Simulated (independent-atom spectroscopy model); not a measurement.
Simulated: specular X-ray reflectivity by Parratt recursion with Névot-Croce roughness and Henke factors; no beam divergence or background; θ is the grazing angle of incidence, not 2θ. Photon energy 8047.8 eV (λ = 1.5406 Å).

Q: A film of Ag lies on GaAs (density 5.32 g/cm³, roughness 0.82 nm). What thickness, density and surface roughness give this curve?

| θ (°) | log₁₀ R |
| --- | --- |
| 0.07 | -0.01 |
| 0.09 | -0.02 |
| 0.11 | -0.02 |
| 0.13 | -0.03 |
| 0.15 | -0.03 |
| 0.17 | -0.03 |
| 0.19 | -0.04 |
| 0.21 | -0.04 |
| 0.23 | -0.05 |
| 0.25 | -0.06 |
| 0.27 | -0.06 |
| 0.29 | -0.07 |
| 0.31 | -0.08 |
| 0.33 | -0.09 |
| 0.35 | -0.11 |
| 0.37 | -0.13 |
| 0.39 | -0.15 |
| 0.41 | -0.20 |
| 0.43 | -0.30 |
| 0.45 | -0.50 |
| 0.47 | -0.73 |
| 0.49 | -0.85 |
| 0.51 | -1.09 |
| 0.53 | -1.12 |
| 0.55 | -1.30 |
| 0.57 | -1.45 |
| 0.59 | -1.40 |
| 0.61 | -1.64 |
| 0.63 | -1.75 |
| 0.65 | -1.65 |
| 0.67 | -1.85 |
| 0.69 | -2.07 |
| 0.71 | -1.90 |
| 0.73 | -1.97 |
| 0.75 | -2.30 |
| 0.77 | -2.24 |
| 0.79 | -2.12 |
| 0.81 | -2.33 |
| 0.83 | -2.60 |
| 0.85 | -2.41 |

A: The curve was made with thickness 50.3 nm, density 10.44 g/cm³ and roughness 0.67 nm. In a fit the fringe spacing fixes the thickness, the fringe contrast, and the critical angle where the film's is the higher one, the density, and the decay at high angle the roughness.
